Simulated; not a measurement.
Question: Each is relaxed and computed with r²SCAN in a plane-wave PAW code. Which is the only metal?
A. SiO2, I-42d (Si on 4a, O on 8d)
B. SiC, wurtzite
C. HfSiO4, I4_1/amd (O on 16h, Si on 4b, Hf on 4a)
D. EuSi, Cmcm (Eu on 4c, Si on 4c)

Answer: D, EuSi, Cmcm (Eu on 4c, Si on 4c). EuSi: metal; SiO2: gap 6.56 eV (direct); SiC: gap 2.65 eV (indirect); HfSiO4: gap 6.00 eV (indirect). The 4f shell is in the valence, and the state reached may lie above the lowest one. Spin orders computed, not proven ground states: EuSi, Cmcm (Eu on 4c, Si on 4c) ferromagnetic. Not the usual ambient phase: SiC, wurtzite (the rare 2H polytype); SiO2, I-42d (Si on 4a, O on 8d). Standing as an ambient phase not checked: EuSi, Cmcm (Eu on 4c, Si on 4c). All cells were relaxed under the symmetry of their starts (and spin orders); stability against distortions was not tested throughout. Rows with no word on spin ran without spin polarisation. No Hubbard U is applied. Scalar-relativistic: spin–orbit coupling is off unless named, which matters more the heavier the elements.

Potentials: the later of the program's two PAW sets.
